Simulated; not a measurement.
TlCdBi, relaxation

The command:

```bash
dft run input.yaml --threads 2 --pin off --max-ram 3584MiB --backend cpu --events-out ev --progress --plain --runs-dir out
```

input.yaml:

```yaml
crystal:
  lattice:
    - [8.6010224, 0.24430481, 0.03120607]
    - [0.14594978, 4.8482167, -0.00560232]
    - [0.03249185, -0.00976413, 8.60508938]
  atoms:
    - { symbol: Cd, position: [0.848866, 0.720712, 0.438209] }
    - { symbol: Cd, position: [0.668556, 0.248669, 0.929633] }
    - { symbol: Cd, position: [0.31126, 0.729355, 0.065366] }
    - { symbol: Cd, position: [0.142247, 0.262708, 0.57337] }
    - { symbol: Tl, position: [0.516569, 0.790121, 0.69971] }
    - { symbol: Tl, position: [0.994265, 0.284145, 0.148999] }
    - { symbol: Tl, position: [0.99346, 0.774167, 0.802972] }
    - { symbol: Tl, position: [0.526869, 0.217793, 0.318411] }
    - { symbol: Bi, position: [0.705041, 0.805276, 0.078969] }
    - { symbol: Bi, position: [0.807264, 0.21801, 0.608427] }
    - { symbol: Bi, position: [0.178167, 0.788711, 0.424364] }
    - { symbol: Bi, position: [0.306607, 0.283353, 0.929043] }
kpoints:
  mp_grid: { grid: [2, 4, 2], shift: [0.0, 0.5, 0.5] }
magnetization:
  spin_polarized: false
scf:
  occupations: { method: cold, width: 0.1066 }
  lower_state_search: "off"
hamiltonian:
  pseudopotentials: { kind: paw }
  xc: r2scan
basis:
  ecutwfc: 500
  fft_grid_basis: typed
relax:
  max_steps: 40
  cell: { p_target: 0.0 }
output:
  forces: true
  stress: true
  eigenvalues: true
  populations: true
  elf: true
  write_potential: true
  volumetric_format: npy
  dos:
    e_range: [-12, 8]
    de: 0.05
    projected: { site_lists: { Bi: [Bi], Cd: [Cd], Tl: [Tl] } }
    method: { smearing: { sigma: 0.1, scheme: gaussian } }
  bader: false
checkpoint:
  read: saved_state
```

Origin of the cell: a known structure type with other elements, at an estimated volume, so it need not be a known compound.

The saved state is a converged single point of the same cell.

Steps («new basis» is an SCF on plane waves selected anew at the same cell):

```tsv
step	ΔF (meV/atom)	max force component (eV/Å)	P (GPa)	volume (Å³)	SCF iterations	step was
1	0.0	3.239	5.59	358.52	6	accepted
2	-182.6	0.572	0.67	373.51	15	accepted
3	-216.0	0.123	0.32	369.55	11	accepted
4	-221.2	0.030	0.01	370.45	11	accepted
5	-221.6	0.021	0.08	367.86	11	accepted
6	-221.8	0.003	0.01	369.07	12	accepted
7	-222.2	0.003	0.02	369.07	11	new basis
```

The starting structure.

Space group P1 (No. 1); the run's cell has a = 8.605 Å, b = 4.850 Å, c = 8.605 Å, α = 90.12°, β = 89.58°, γ = 86.65°. Shortest distances: Bi–Cd 2.46 Å, Bi–Tl 3.11 Å, Cd–Tl 3.31 Å, Cd–Cd 3.47 Å.

The relaxed structure.

Space group Pnma (No. 62); the run's cell has a = 8.245 Å, b = 5.091 Å, c = 8.793 Å, α = 90.00°, β = 89.99°, γ = 89.98°. Shortest distances: Bi–Cd 3.00 Å, Bi–Tl 3.38 Å, Cd–Tl 3.47 Å.

```yaml
crystal:
  lattice:
    - [8.24486, 0.00564, 0.00083]
    - [-0.00152, 5.09092, 0.00019]
    - [0.00006, 0.00023, 8.79290]
  atoms:
    - { symbol: Cd, position: [0.84295, 0.76017, 0.41381] }
    - { symbol: Cd, position: [0.65697, 0.26011, 0.91379] }
    - { symbol: Cd, position: [0.34285, 0.76039, 0.08908] }
    - { symbol: Cd, position: [0.15696, 0.26037, 0.58912] }
    - { symbol: Tl, position: [0.49603, 0.76022, 0.69164] }
    - { symbol: Tl, position: [0.00377, 0.26011, 0.19147] }
    - { symbol: Tl, position: [0.99602, 0.76041, 0.81144] }
    - { symbol: Tl, position: [0.50384, 0.26029, 0.31130] }
    - { symbol: Bi, position: [0.71672, 0.76013, 0.09336] }
    - { symbol: Bi, position: [0.78312, 0.26016, 0.59326] }
    - { symbol: Bi, position: [0.21681, 0.76034, 0.40962] }
    - { symbol: Bi, position: [0.28313, 0.26034, 0.90957] }
```

| Property | Result |
| --- | --- |
| Free energy lowered by | 222.2 meV/atom |
| Volume change | 2.94 % |
| Final pressure | 0.02 GPa |
| Relaxation steps listed | 7 |
| Formation energy (elements under the same functional, gases as molecules, uncorrected) | -0.063 eV/atom |

Caveats: no spin-orbit coupling, though heavy elements are present.

It ran for 170 s of wall time on 2 CPU thread(s) of a shared host, from a saved density.
